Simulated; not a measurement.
CdTe (zinc blende, space group No. 216) at seven volumes, DFT-PBE with PAW potentials, scaled uniformly. One row is withheld.

```csv
V (Å³/atom),P (GPa),gap on the k-mesh (eV)
32.975,?,?
34.062,2.53,0.77
35.149,1.15,0.67
36.236,0.00,0.58
37.323,-0.97,0.50
38.410,-1.78,0.42
39.497,-2.46,0.34
```

### Question
Fit the shown pressures and predict the withheld one.

### Answer
P = (3/2)B₀(x^(7/2) − x^(5/2))[1 + (3/4)(B′ − 4)(x − 1)] with x = (V₀/V)^(2/3). Least squares on the six rows gives V₀ = 36.234 Å³/atom, B₀ = 35.2 GPa, B′ = 4.88. At V = 32.975, x = 1.0648 and P = 4.18 GPa. The run itself gave 4.16 GPa.

### Question
Do the same for the gap.

### Answer
A parabola in y = ln(V/V₀) gives E_g = 0.58 + (-2.9)y + (1)y² eV; at y = -0.0942 that is 0.87 eV. The run gave 0.87 eV.

Space group F-43m (zinc blende). Symmetry was held in the PBE relaxation. Spin–orbit coupling is left out wherever it is not named.

Potentials: the later of the program's two PAW sets.
